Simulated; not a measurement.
Settings compared: NaVPb2F6

Input:

```yaml
crystal:
  lattice:
    - [0.0, 4.200607, 4.200607]
    - [4.200607, 0.0, 4.200607]
    - [4.200607, 4.200607, 0.0]
  atoms:
    - { symbol: F, position: [0.785, 0.215, 0.215] }
    - { symbol: F, position: [0.215, 0.785, 0.215] }
    - { symbol: F, position: [0.215, 0.785, 0.785] }
    - { symbol: F, position: [0.785, 0.215, 0.785] }
    - { symbol: F, position: [0.215, 0.215, 0.785] }
    - { symbol: F, position: [0.785, 0.785, 0.215] }
    - { symbol: Na, position: [0.5, 0.5, 0.5] }
    - { symbol: V, position: [0.0, 0.0, 0.0] }
    - { symbol: Pb, position: [0.25, 0.25, 0.25] }
    - { symbol: Pb, position: [0.75, 0.75, 0.75] }
  symmetry: { tolerance: 0.0003 }
kpoints:
  mp_grid: { grid: [4, 4, 4], shift: [0, 0, 0] }
magnetization:
  spin_polarized: false
scf:
  occupations: { method: fermi_dirac, width: 0.0233 }
hamiltonian:
  pseudopotentials: { kind: paw }
  xc: r2scan
basis:
  ecutwfc: 500
output:
  forces: true
  stress: true
  eigenvalues: true
  write_density: true
  write_potential: true
  elf: true
  volumetric_format: npy
```

The command:

```bash
dft run input.yaml --threads 1 --pin off --max-ram 2560MiB --backend cpu --events-out ev --progress --plain --runs-dir out
```

Origin of the cell: a known structure type with other elements, at an estimated volume, so it need not be a known compound.

Output of this run (shortened):

```
Pseudopotentials: kind: paw
Pseudopotential: F, paw, valence charge 7, recommended cutoff 500 eV (meta_gga), F.paw
Pseudopotential: Na, paw, valence charge 9, recommended cutoff 500 eV (meta_gga), Na.paw
Pseudopotential: V, paw, valence charge 13, recommended cutoff 500 eV (meta_gga), V.paw
Pseudopotential: Pb, paw, valence charge 14, recommended cutoff 500 eV (meta_gga), Pb.paw
Functional definition: r2SCAN
  exchange = r2scan_x(k0 = k0, k1 = k1, a1 = a1)
  correlation = r2scan_c
Crystal: 10 atoms, lattice volume = 148.240 Å³
Basis set: ecut = 500 eV, 3719 PW (Γ), exchange–correlation on 180×180×180 points (64 copies of the dense FFT grid, shifted against one another)
Bands: 56, of which v1, the nominal top of the filled ones, is band 46 counted from 1 (45 counted from 0)
[… 15 lines left out …]
Initial density: superposition of atomic densities (neutral atoms: chi_scale 0, normalization atom), corrected by the library's trained network
Functional: x = r2scan, c = r2scan; τ floored in thin density (d = 2e-4 eV/Å³)
SCF iter   1: F=—  HF=-33110.195229 eV  Δρ=4.77e-2  dr2=5.38e0  dr2_τ=2.92e-1
SCF iter   2: F=—  HF=-33112.169290 eV  Δρ=1.29e-1  dr2=3.72e1  dr2_τ=1.12e0  defer=8  recentre
SCF iter   3: F=—  HF=-33110.134621 eV  Δρ=5.15e-3  dr2=2.96e-2  dr2_τ=3.19e-3  defer=9
SCF iter   4: F=—  HF=-33110.135672 eV  Δρ=4.28e-3  dr2=3.52e-2  dr2_τ=1.20e-3  defer=8
SCF iter   5: F=—  HF=-33110.134194 eV  Δρ=1.72e-3  dr2=7.09e-3  dr2_τ=1.61e-4  defer=8
SCF iter   6: F=—  HF=-33110.134140 eV  Δρ=5.59e-4  dr2=6.53e-4  dr2_τ=1.59e-5  defer=8
SCF iter   7: F=—  HF=-33110.134168 eV  Δρ=5.78e-4  dr2=8.57e-4  dr2_τ=1.74e-5  defer=8
SCF iter   8: F=—  HF=-33110.134121 eV  Δρ=1.75e-4  dr2=7.02e-5  dr2_τ=2.10e-6  defer=8
SCF iter   9: F=—  HF=-33110.134236 eV  Δρ=6.29e-5  dr2=1.03e-5  dr2_τ=1.49e-7  defer=8
SCF iter  10: F=—  HF=-33110.134235 eV  Δρ=2.49e-5  dr2=1.75e-6  dr2_τ=2.45e-8  defer=8
SCF iter  11: F=-33110.134234 eV  HF=-33110.134234 eV  Δρ=2.32e-6  dr2=1.20e-8  dr2_τ=6.01e-10
SCF 1 converged in 11 iterations: F = -33110.134234 eV  dr2 = 1.20e-8
SCF converged after 11 iterations
Free energy (F): -33110.134234 eV
Harris-Foulkes:  -33110.134234 eV  (|F-HF|=4.30e-9)
Internal energy: -33110.117821 eV  (E = F + TS)
E sigma→0 (E₀):  -33110.126028 eV
Entropy (-TS):   -0.016413 eV (-1.641 meV/atom)
Fermi energy:    9.527144 eV
--- Per-component energies (eV) ---
  E_band       = -803.892433
  E_kinetic    = 2287.847404
  E_local      = -8495.677024  (includes V_loc(G=0)·N_el)
  E_nonlocal   = 1207.413470
  E_hartree    = 3342.848564
  E_xc         = -1057.234239
  E_vxc        = -1227.822937  (∫ρ·V_xc dr)
  E_paw        = -23468.786173  (= ΣΔE_a)
  E_vpaw       = -1350.068293  (= ΣTr[D̂ρ^β])
  E_aug_tail   = 0.006043  (compensation charges beyond the density's cutoff)
  E_vtau       = 88.710234  (kinetic-family band-sum trace: ∫τ·v_τ [+ j·A + Jᵃ·Aᵃ] dr)
  E_ewald      = -6927.986474
  E_core_change = 1.450608  (= ΣΔE_core)
  E_smearing   = -0.016413  (= −TS)
  Σ components = -33110.134234   (vs F -33110.134234, Δ=0.00e0)
--- Forces (eV/Å), atoms counted from 1 ---
  atom   1  F      2.181525     0.000000     0.000000
[… 4 lines left out …]
  atom   6  F     -0.000000    -0.000000    -2.181525
  atom   7  Na     0.000000     0.000000    -0.000000
  atom   8  V     -0.000000     0.000000     0.000000
  atom   9  Pb    -0.000000     0.000000     0.000000
  atom  10  Pb     0.000000    -0.000000    -0.000000
  max |Σ_I F_I| component: 1.33e-15 eV/Å
--- Stress (GPa, compression-positive) ---
        9.646069      -0.000000       0.000000
       -0.000000       9.646069      -0.000000
       -0.000000       0.000000       9.646069
  P = ⅓ Tr σ = 9.6461 GPa (96.461 kbar)
```

The same input was run again with these changes:

1. `accuracy` default → high
2. `kpoints.mp_grid.grid` [4, 4, 4] → [1, 1, 1]; `scf.mixing.algorithm` default → anderson; `scf.mixing.beta` default → 0.3; `scf.mixing.ndim` default → 16
3. `basis.xc_grid` default → 3; `hamiltonian.xc` r2scan → revpbe
4. `basis.ecutrho_ratio` default → 12; `kpoints.mp_grid.grid` [4, 4, 4] → [6, 6, 6]; `crystal.symmetry` { tolerance: 0.0003 } → { detect: false }

```json
{"run": "base", "end": "converged", "SCF iterations": "11", "P (GPa)": "9.65", "max force component (eV/Å)": "2.182", "moment (μB)": "–", "ΔE(σ→0) (meV/atom)": "0"}
{"run": "1", "end": "converged", "SCF iterations": "13", "P (GPa)": "9.65", "max force component (eV/Å)": "2.182", "moment (μB)": "–", "ΔE(σ→0) (meV/atom)": "0.00"}
{"run": "2", "end": "converged", "SCF iterations": "12", "P (GPa)": "4.27", "max force component (eV/Å)": "1.692", "moment (μB)": "–", "ΔE(σ→0) (meV/atom)": "-121.79"}
{"run": "3", "end": "converged", "SCF iterations": "8", "P (GPa)": "15.29", "max force component (eV/Å)": "2.449", "moment (μB)": "–", "ΔE(σ→0) (meV/atom)": "–"}
{"run": "4", "end": "cut by time", "SCF iterations": "11", "P (GPa)": "–", "max force component (eV/Å)": "–", "moment (μB)": "–", "ΔE(σ→0) (meV/atom)": "–"}
```

Energies are compared only where functional, datasets, charge and starting cell are the same.

Not properties of the system: run 2 (too coarse or loose: `kpoints.mp_grid.grid` = [1, 1, 1]).

Caveats of the base run: no spin polarisation, so a magnetic state may lie lower; no spin-orbit coupling, though heavy elements are present; the k mesh is coarse if the cell is a metal.

Run 3: forces of this functional can be a tenth off on datasets made under PBE.

The base run ran for 17 s on 1 thread of Intel(R) Xeon(R) Platinum 8259CL CPU @ 2.50GHz (Skylake/Cascade Lake), with other jobs on the host, peak memory 0.89 GiB, from the program's own first density.
